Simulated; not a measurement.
Data:

SnO2:
```xyz
6
Lattice="4.7692 0.0000 0.0000 0.0000 4.7692 0.0000 0.0000 0.0000 3.2120" Properties=species:S:1:pos:R:3 pbc="T T T"
Sn     0.0000     0.0000     0.0000
Sn     2.3846     2.3846     1.6060
O      3.8454     3.8454     1.6060
O      0.9238     0.9238     1.6060
O      1.4608     3.3085     0.0000
O      3.3085     1.4608     0.0000
```

This is the PBEsol-relaxed structure.

### Question
All from PBEsol in a plane-wave PAW code, unless another level is named. Give the Born charges (a third of the trace).

### Answer
Sn +4.28, O -2.14 e.

### Question
Give the electronic dielectric constant ε∞ (DFPT).

### Answer
4.59 (xx = yy), 4.90 (zz).

Space group P4_2/mnm (rutile). Symmetry was held in the PBEsol relaxation. Scalar-relativistic: spin–orbit coupling is off unless named, which matters more the heavier the elements.

Potentials: the later of the program's two PAW sets.
